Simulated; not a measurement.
# Is this Ta3TiGe8 stable against decomposition?

Method: DFT PBE, scalar-relativistic, plane waves, PAW. Settings: cutoff 420 eV, Γ-centred meshes spaced at most about 0.3 Å⁻¹, and about 0.25 Å⁻¹ or finer for metals (2π included), Gaussian smearing. No spin polarisation.

Formation energies are uncorrected and refer to the elements' standard structures at the same level.

Temperature and zero-point effects are left out. The k mesh leaves some 4 meV/atom of noise in the energy of each metallic cell. These runs have no spin–orbit coupling, which can matter for Ta.

The competitors are the elements and 11 reference phases of this chemical system (from databases or known types, among them Ta3Ge, Ta5Ge3, TaGe2, TaTi, TaTi3, Ti3Ge, Ti5Ge3, Ti5Ge4), relaxed at the same level; other known phases may be missing.

The candidate was reached from: Ti/Ta ordered on a cell of TiGe2.

```yaml
crystal:
  lattice:
    - [4.38360, -4.44137, 0.00000]
    - [4.38360, 4.44137, 0.00000]
    - [0.00000, 0.00000, 5.05992]
  atoms:
    - { symbol: Ti, position: [0.00000, 0.00000, 0.00000] }
    - { symbol: Ta, position: [0.50000, 0.00000, 0.74924] }
    - { symbol: Ta, position: [0.00000, 0.50000, 0.25076] }
    - { symbol: Ta, position: [0.50000, 0.50000, 0.50000] }
    - { symbol: Ge, position: [0.33513, 0.83866, 0.24666] }
    - { symbol: Ge, position: [0.83866, 0.33513, 0.75334] }
    - { symbol: Ge, position: [0.66487, 0.16134, 0.24666] }
    - { symbol: Ge, position: [0.16134, 0.66487, 0.75334] }
    - { symbol: Ge, position: [0.15995, 0.15995, 0.50000] }
    - { symbol: Ge, position: [0.66126, 0.66126, 0.00000] }
    - { symbol: Ge, position: [0.84005, 0.84005, 0.50000] }
    - { symbol: Ge, position: [0.33874, 0.33874, 0.00000] }
```

Task: Is it stable, and against what?

Result: Not stable. Its formation energy is -0.247 eV/atom. The lowest competing mixture at this composition is this:

```json
{"phase": "TaGe2", "space group": "P6_222 (No. 180)", "source": "COD", "share of atoms": "0.7500", "ΔE_f (eV/atom)": "-0.223"}
{"phase": "TiGe2", "space group": "Fddd (No. 70)", "source": "COD", "share of atoms": "0.2500", "ΔE_f (eV/atom)": "-0.424"}
```

The mixture lies at -0.273 eV/atom, and the candidate lies 26 meV/atom above it. The candidate matches no cell in the subsets of the Crystallography Open Database and the Materials Project at hand. Such a margin is small enough for a metastable phase. Whether it is a true minimum wasn't tested by phonons. It holds Ge–Ge chains (shortest 2.63 Å).
